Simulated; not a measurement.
**BAs and its competing phases**

Level of theory: DFT PBE, scalar-relativistic, plane waves, PAW. Settings: cutoff 420 eV, Γ-centred meshes spaced at most about 0.3 Å⁻¹, and about 0.25 Å⁻¹ or finer for metals (2π included), Gaussian smearing. No spin polarisation.

Formation energies are uncorrected and refer to the elements' standard structures at the same level.

Temperature and zero-point effects are left out. The reference form of As is held partly by dispersion forces, which this level lacks.

The competitors are the elements and 2 reference phases of this chemical system (from databases or known types: B6As, BAs), relaxed at the same level; other known phases may be missing.

The candidate was reached from: 4-connected net, two elements alternating, changed on relaxing.

Space group P4_2/mmc (No. 131). a = 3.280 Å, b = 3.280 Å, c = 10.782 Å, α = 90.00°, β = 90.00°, γ = 90.00°
```csv
atom,site,symmetry,x,y,z
B,2a,mmm.,0.0000,0.0000,0.5000
B,2f,-4m2,0.5000,0.5000,0.7500
As,4i,2mm.,0.5000,0.0000,0.3656
```

The lowest competing mixture at this composition:

| phase | space group | source | share of atoms | ΔE_f (eV/atom) |
| --- | --- | --- | --- | --- |
| As | - | element | 0.4167 | -0.0005 |
| B6As | R-3m (No. 166) | Materials Project | 0.5833 | -0.174 |

The lowest database cell of As (-0.0005) lies slightly below the reference, hence the non-zero entry.

Question: What are the hull's energy here, the candidate's formation energy and its margin?

Answer: The hull lies at -0.102 eV/atom, the weighted sum of the last column. The candidate has 0.559 eV/atom, which is 0.66 eV/atom above it. The candidate matches no cell in the subsets of the Crystallography Open Database and the Materials Project at hand. A phase this far over the hull is unlikely to be made. The Crystallography Open Database lists this formula in another space group (No. 216).
